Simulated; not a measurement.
Unnamed-code input:

Unnamed-code input:
```yaml
crystal:
  lattice:
    - [3.4600000446, 0.0, 0.0]
    - [-1.7300000223, 2.9964479357, 0.0]
    - [0.0, 0.0, 5.53254]
  atoms:
    - { symbol: Tl, position: [0.3333333333, 0.6666666667, 0.75] }
    - { symbol: Tl, position: [0.6666666667, 0.3333333333, 0.25] }
kpoints:
  mp_grid: { grid: [11, 11, 6] }
hamiltonian:
  xc: r2scan
  pseudopotentials: { kind: paw }
scf:
  occupations: { method: gaussian, width: 0.1 }
relax:
  f_tol: 0.02
  max_steps: 150
  cell: {}
output: { eigenvalues: true }
```

Output (shortened):

```
Relaxation: its limit of steps is 150 (relax.max_steps)
Pseudopotentials: kind: paw
Pseudopotential: Tl, paw, valence charge 13
Functional definition: r2SCAN
Crystal: 2 atoms, lattice volume = 57.360 Å³
Basis set: ecut = 500 eV, 1461 PW (Γ), exchange–correlation on 108×108×180 points (64 copies of the dense FFT grid, shifted against one another)
Bands: 17, of which v1, the nominal top of the filled ones, is band 13 counted from 1 (12 counted from 0)
Symmetry: 24 space group operations
Space group: P63/mmc (ITA 194), of the structure as read, at distance tolerance 3.9e-5 Å
k-points: 64 of 726
PAW frozen core: Tl, regenerated for the run's functional
Initial wavefunctions: pseudopotential atomic-orbital guess
Eigensolver: davidson
Functional: x = r2scan, c = r2scan; τ floored in thin density (d = 2e-4 eV/Å³)
all-band conjugate gradients solve this SCF's bands
SCF 1 converged in 7 iterations: F = -22917.164356 eV  dr2 = 2.54e-8
relax step   1: F+E_penalty+E_count = -22917.16435587 eV  Δ(F+E_penalty+E_count) = +0.000e0 eV  max|allowed force component| = 1.388e-17 eV/Å  Δτ_max = 0.0000 Å  P = +1.729 GPa  Ω = 57.360 Å³  (7 SCF iters, dr2 threshold 1.00e-7 eV, accepted)
density extrapolation: transplant  |δρ|_rms = 9.793e-3 e/Å³  SAD shift = 2.709e-2 e/Å³
Crystal: 2 atoms, lattice volume = 59.807 Å³
Basis set: ecut = 500 eV, 1509 PW (Γ), exchange–correlation on 108×108×180 points (64 copies of the dense FFT grid, shifted against one another)
Initial density: handed on by an earlier stage of this run
Initial wavefunctions: those handed on with the density
SCF 2 converged in 6 iterations: F = -22917.178490 eV  dr2 = 1.14e-7
relax step   2: F+E_penalty+E_count = -22917.17849038 eV  Δ(F+E_penalty+E_count) = -1.413e-2 eV  max|allowed force component| = 1.850e-17 eV/Å  Δτ_max = 0.0000 Å  P = +0.197 GPa  Ω = 59.807 Å³  energy of the carried Pulay correction = -7.149e-5 eV  (6 SCF …
density extrapolation: transplant  |δρ|_rms = 9.290e-3 e/Å³  SAD shift = 4.846e-3 e/Å³
Crystal: 2 atoms, lattice volume = 60.182 Å³
SCF 3 converged in 5 iterations: F = -22917.179142 eV  dr2 = 1.07e-7
relax step   3: F+E_penalty+E_count = -22917.17914165 eV  Δ(F+E_penalty+E_count) = -6.513e-4 eV  max|allowed force component| = 1.726e-17 eV/Å  Δτ_max = 0.0000 Å  P = +0.020 GPa  Ω = 60.182 Å³  energy of the carried Pulay correction = -8.227e-5 eV  (5 SCF …
density extrapolation: transplant  |δρ|_rms = 9.207e-3 e/Å³  SAD shift = 6.912e-3 e/Å³
Crystal: 2 atoms, lattice volume = 60.523 Å³
Basis set: ecut = 500 eV, 1521 PW (Γ), exchange–correlation on 108×108×180 points (64 copies of the dense FFT grid, shifted against one another)
SCF 4 converged in 7 iterations: F = -22917.179680 eV  dr2 = 5.07e-9
relax step   4: F+E_penalty+E_count = -22917.17967988 eV  Δ(F+E_penalty+E_count) = -5.382e-4 eV  max|allowed force component| = 8.576e-17 eV/Å  Δτ_max = 0.0000 Å  P = -0.105 GPa  Ω = 60.523 Å³  energy of the carried Pulay correction = -9.211e-5 eV  (7 SCF …
density extrapolation: transplant  |δρ|_rms = 9.131e-3 e/Å³  SAD shift = 3.202e-3 e/Å³
Crystal: 2 atoms, lattice volume = 60.373 Å³
SCF 5 converged in 5 iterations: F = -22917.179805 eV  dr2 = 6.63e-8
relax step   5: F+E_penalty+E_count = -22917.17980474 eV  Δ(F+E_penalty+E_count) = -1.249e-4 eV  max|allowed force component| = 1.619e-17 eV/Å  Δτ_max = 0.0000 Å  P = -0.002 GPa  Ω = 60.373 Å³  energy of the carried Pulay correction = -8.796e-5 eV  (5 SCF …
Crystal: 2 atoms, lattice volume = 60.373 Å³
Initial wavefunctions: pseudopotential atomic-orbital guess (no wavefunctions were taken with the density)
SCF 6 converged in 5 iterations: F = -22917.179939 eV  dr2 = 1.82e-11
relax step   6: F+E_penalty+E_count = -22917.17993945 eV  Δ(F+E_penalty+E_count) = -1.347e-4 eV  max|allowed force component| = 2.313e-17 eV/Å  Δτ_max = 0.0000 Å  P = +0.003 GPa  Ω = 60.373 Å³  stress off target by 1.93e-2 GPa  SCF on the basis re-selected at …
SCF converged after 5 iterations
Stability not checked: this state was not tested for a lower state beside it, because too few of the mixer's solves of this state at the end of the SCF gave a …
Free energy (F): -22917.179939 eV
Harris-Foulkes:  -22917.179939 eV  (|F-HF|=3.27e-11)
Internal energy: -22917.173187 eV  (E = F + TS)
E sigma→0 (E₀):  -22917.176563 eV
Entropy (-TS):   -0.006753 eV (-3.376 meV/atom)
Fermi energy:    9.581749 eV
--- Per-component energies (eV) ---
  E_band       = -15.975852
  E_kinetic    = 668.304515
  E_local      = -1819.096735  (includes V_loc(G=0)·N_el)
  E_nonlocal   = 634.592877
  E_hartree    = 673.952259
  E_xc         = -437.087944
  E_vxc        = -313.234533  (∫ρ·V_xc dr)
  E_paw        = -20383.176275  (= ΣΔE_a)
  E_vpaw       = -558.590373  (= ΣTr[D̂ρ^β])
  E_aug_tail   = 0.000036  (compensation charges beyond the density's cutoff)
  E_vtau       = 24.144014  (kinetic-family band-sum trace: ∫τ·v_τ [+ j·A + Jᵃ·Aᵃ] dr)
  E_ewald      = -2256.741442
  E_core_change = 2.079522  (= ΣΔE_core)
  E_smearing   = -0.006753  (= −TS)
  E_closure    = 0.000000  (closes the sum)
  Σ components = -22917.179939   (vs F -22917.179939, Δ=0.00e0)
--- Forces (eV/Å), atoms counted from 1 ---
  atom   1  Tl     0.00000000     0.00000000     0.00000000
  atom   2  Tl     0.00000000     0.00000000     0.00000000
  max |Σ_I F_I| component: 9.25e-18 eV/Å
--- Stress (GPa, compression-positive) ---
       -0.005861       0.000000       0.000000
        0.000000      -0.005861       0.000000
        0.000000       0.000000       0.019279
  P = ⅓ Tr σ = 0.0025 GPa (0.025 kbar)
  The stress holds the Pulay correction. Without it, at fixed plane waves, as pw.x and ABINIT print it: P = -0.0022 GPa
  The stress includes an estimate of the error left by incomplete SCF convergence (largest component -0.0001 GPa).
--- Band table (eV; the first three rows and the last of 64) ---
  k-point 0: bands = ["-2.6710", "-2.4772", "-2.4772", "-2.4707", "-2.4273", "-2.4273", "-2.3936", "-2.3936", "-2.0624", "-2.0624", "-0.4591", "4.4298", "7.0102", "17.2209", "17.2209", "19.3176", "19.3176"]
  k-point 1: bands = ["-2.6531", "-2.5064", "-2.5064", "-2.4755", "-2.4435", "-2.4435", "-2.3388", "-2.3388", "-2.0717", "-2.0717", "-0.3043", "3.4793", "8.2698", "17.3460", "17.3460", "19.0314", "19.1743"]
  k-point 2: bands = ["-2.6058", "-2.5264", "-2.5264", "-2.4988", "-2.4805", "-2.4805", "-2.2489", "-2.2489", "-2.1041", "-2.1041", "0.1727", "2.1171", "10.5557", "16.1027", "17.7015", "17.7015", "18.7694"]
  k-point 63: bands = ["-2.6340", "-2.6340", "-2.4277", "-2.4277", "-2.3520", "-2.3520", "-2.2473", "-2.2473", "-2.0513", "-2.0513", "5.0805", "5.0805", "8.5460", "8.5460", "10.3603", "10.3603", "17.2876"]
  band table: 17 of 17 bands, residual norms ≤ 1.0e-3 eV
--- Relaxed structure (5 steps of the walk, 5 accepted, 1 SCFs on fresh bases) ---
  F+E_penalty+E_count = -22917.17993945 eV   max|allowed force component| = 2.313e-17 eV/Å   (the final SCF, on the basis selected at the relaxed cell)
to start a new deck from the relaxed geometry:
  cell:  # Å, volume = 60.3734 Å³
    - [3.5434777775311033, 0.0, -1.7707179990753058e-18]
    - [-1.7717388887655516, 3.068741773087559, 8.853589995376506e-19]
    - [-2.8313780440333854e-18, 0.0, 5.5520758239945405]
  atoms:
    - { symbol: Tl, position: [0.33333333333333337, 0.6666666666666667, 0.7499999999999999] }
    - { symbol: Tl, position: [0.6666666666666666, 0.33333333333333337, 0.25] }
```

Cost: about 60 core-seconds (a rough figure) on shared cores.

Space group P6_3/mmc (hcp (Mg type)). The r²SCAN relaxation kept the symmetry of its start. Scalar-relativistic: spin–orbit coupling is off unless named, which matters more the heavier the elements.

Potentials: the later of the program's two PAW sets.

The unnamed code is a plane-wave DFT program.
